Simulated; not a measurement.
**A plane-wave run on NiF3**

The input, for the program (plane waves, PAW):

```yaml
crystal:
  lattice:
    - [2.59872372, 4.50111761, 0.0]
    - [-2.59872372, 4.50111761, 0.0]
    - [-2.59872372, 1.50036952, 4.44594326]
  atoms:
    - { symbol: Ni, position: [0.0, 0.0, 0.0] }
    - { symbol: Ni, position: [0.5, 0.0, 0.5] }
    - { symbol: F, position: [0.1622, 0.0878, 0.25] }
    - { symbol: F, position: [0.75, 0.9122, 0.25] }
    - { symbol: F, position: [0.3378, 0.5, 0.25] }
    - { symbol: F, position: [0.8378, 0.9122, 0.75] }
    - { symbol: F, position: [0.25, 0.0878, 0.75] }
    - { symbol: F, position: [0.6622, 0.5, 0.75] }
  symmetry: { tolerance: 0.0003 }
kpoints:
  mp_grid: { grid: [8, 8, 8], shift: [0, 0, 0] }
magnetization:
  spin_polarized: false
scf:
  occupations: { method: fermi_dirac, width: 0.0161 }
  lower_state_search: "off"
  max_iter: 200
hamiltonian:
  pseudopotentials: { kind: paw }
  xc: lda
basis:
  ecutwfc: 420
  fft_grid_basis: typed
output:
  forces: true
  stress: true
  eigenvalues: true
  bader: true
  populations: true
  elf: true
  write_potential: true
  volumetric_format: npy
  dos:
    e_range: [-12, 8]
    de: 0.05
    projected: { site_lists: { F: [F], Ni: [Ni] } }
checkpoint:
  read: saved_state
```

The saved state is an earlier solution for the same cell, perhaps on another mesh. 

Parts of the output:

```
SCF iter   1: F=—  Δρ=1.88e-3  dr2=5.36e-4
SCF iter   2: F=—  Δρ=5.05e-4  dr2=1.59e-4
SCF iter   3: F=—  Δρ=2.22e-4  dr2=3.35e-5
SCF iter   4: F=—  Δρ=2.09e-4  dr2=3.13e-5
SCF iter   5: F=—  Δρ=1.24e-4  dr2=1.07e-5
SCF iter   6: F=—  Δρ=2.15e-5  dr2=1.23e-7
SCF iter   7: F=-16303.7853 eV  Δρ=7.81e-6  dr2=2.51e-8
Free energy (F): -16303.7853 eV
Harris-Foulkes:  -16303.7853 eV  (|F-HF|=1.83e-8)
Internal energy: -16303.7784 eV  (E = F + TS)
E sigma→0 (E₀):  -16303.7818 eV
Entropy (-TS):   -0.0069 eV (-0.868 meV/atom)
Fermi energy:    1.7175 eV
--- Forces (eV/Å), atoms counted from 1 ---
  atom   1  Ni     0.0000     0.0000     0.0000
  atom   2  Ni     0.0000     0.0000     0.0000
  atom   3  F      0.3891     0.0000     0.0000
  atom   4  F     -0.1946     0.3370     0.0000
  atom   5  F     -0.1946    -0.3370     0.0000
  atom   6  F     -0.3891     0.0000     0.0000
  atom   7  F      0.1946    -0.3370     0.0000
  atom   8  F      0.1946     0.3370     0.0000
--- Stress (GPa, compression-positive) ---
      -16.2478       0.0000       0.0000
        0.0000     -16.2478       0.0000
        0.0000       0.0000     -17.2716
  P = ⅓ Tr σ = -16.5891 GPa (-165.891 kbar)
--- Bader charges: 8 sites ---
  site symbol  charge [e]  shift [e]
     0     Ni      1.5739     0.0103
     1     Ni      1.5739     0.0103
     2      F     -0.5246     0.0034
     3      F     -0.5246     0.0034
     4      F     -0.5246     0.0034
     5      F     -0.5246     0.0034
     6      F     -0.5246     0.0034
     7      F     -0.5246     0.0034
```

Origin: a known structure type with other elements, at an estimated volume, so it need not be a known compound. Caveats: no spin polarisation, so a magnetic state may lie lower; atoms or cell far from equilibrium.

The run behind this (8 atoms in its input) took 49 s on one thread (processor not recorded). The program was a development build.
